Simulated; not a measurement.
CsCl (rock salt, Fm-3m), plane-wave PAW PBEsol. The conduction-band minimum lies at Γ, with 1 equivalent valley. Second derivatives d²E/dk² of the lowest band at one valley (eV·Å²), along Cartesian directions:

| direction | d²E/dk² |
|---|---|
| [100] | 19.06 |
| [010] | 19.06 |
| [001] | 19.06 |
| [110] | 19.07 |
| [101] | 19.07 |
| [011] | 19.07 |

### Question
Find the principal effective masses, the density-of-states mass and the conductivity mass.

### Answer
Off-diagonal terms follow from H_xy = H[110] − (H_xx + H_yy)/2, and m*/mₑ = 7.620 eV·Å² over each eigenvalue: 0.40, 0.40, 0.40. One valley's DOS mass (m₁m₂m₃)^(1/3) = 0.40, conductivity mass 3/(Σ 1/mᵢ) = 0.40 mₑ.

### Question
What effective density of states Nc follows at 300 K for parabolic valleys?

### Answer
Nc = 2.509e19 × 1 × (0.40)^(3/2) ≈ 6.3e18 cm⁻³.

The first step of the workflow began from a Materials Project structure, measured or hypothetical; the Crystallography Open Database files this formula in space group No. 225, but the cells were not matched. It is not the phase usual at ambient conditions (space group No. 221). Symmetry was held in the PBEsol relaxation; whether a distortion lowers the energy is not shown. Scalar-relativistic: spin–orbit coupling is off unless named, which matters more the heavier the elements.

Potentials: the earlier of the program's two PAW sets. The files were generated under PBE; for other functionals the program regenerates the frozen cores, and for LDA and PBEsol the local potential too.

Edges and masses are those of Kohn–Sham bands, whose gap is no quasiparticle gap.
